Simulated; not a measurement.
# TlZn4C3, a known structure type with other elements, at an estimated volume

```yaml
crystal:
  lattice:
    - [3.54586, 0.00000, 0.00000]
    - [0.00000, 3.54586, 0.00000]
    - [0.00000, 0.00000, 8.79543]
  atoms:
    - { symbol: Tl, position: [0.00000, 0.00000, 0.50000] }
    - { symbol: Zn, position: [0.00000, 0.50000, 0.15773] }
    - { symbol: Zn, position: [0.50000, 0.00000, 0.15773] }
    - { symbol: Zn, position: [0.00000, 0.50000, 0.84227] }
    - { symbol: Zn, position: [0.50000, 0.00000, 0.84227] }
    - { symbol: C, position: [0.50000, 0.50000, 0.28642] }
    - { symbol: C, position: [0.50000, 0.50000, 0.71358] }
    - { symbol: C, position: [0.00000, 0.00000, 0.00000] }
```

Single point with PBE, no spin polarisation. Cutoff 420 eV, PAW datasets, 10×10×4 Γ-centred k mesh, fermi-dirac filling (width 0.1 eV).

Question: What is the formation energy?

Answer: 1.15 eV an atom against the elements' usual phases (free molecules for gases, crystals otherwise, with no correction for O₂ or N₂), so at this geometry it isn't bound against them. Relaxing would lower it.

Question: Describe some of the short contacts.

Answer: Zn–C at 2.10 Å: least valence density 0.54 e/Å³ and ELF 0.39 there. Tl–C at 3.13 Å: least valence density 0.12 e/Å³ and ELF 0.12 there. Tl–Zn at 3.49 Å: least valence density 0.08 e/Å³ and ELF 0.08 there. Both are smooth PAW fields, read partly inside the augmentation spheres.

Question: Is the cell too large or too small?

Answer: The pressure is 4.6 GPa (compression positive), so with the atoms held at these fractions the cell would first expand; the forces are large, so a full relaxation may end otherwise. The principal stresses -1.7, 7.8, 7.8 GPa differ, so its shape would change too.

Question: Where is the largest force?

Answer: The largest is on C6 (and as large on other atoms): 0.86 eV/Å, components (0.00, 0.00, -0.86). It makes 57° with the line to a nearest neighbour, Zn2 at 2.10 Å.

Question: What happens at the Fermi level?

Answer: It is a metal, with about 3.5 states/eV a cell as the mean within 0.25 eV of the Fermi level, mostly C p (80 %).

Origin: a known structure type with other elements, at an estimated volume, so it need not be a known compound.

Cost: the run behind this (8 atoms in its input) needed 72 s of wall time on one thread (processor not recorded). The program was a development build.
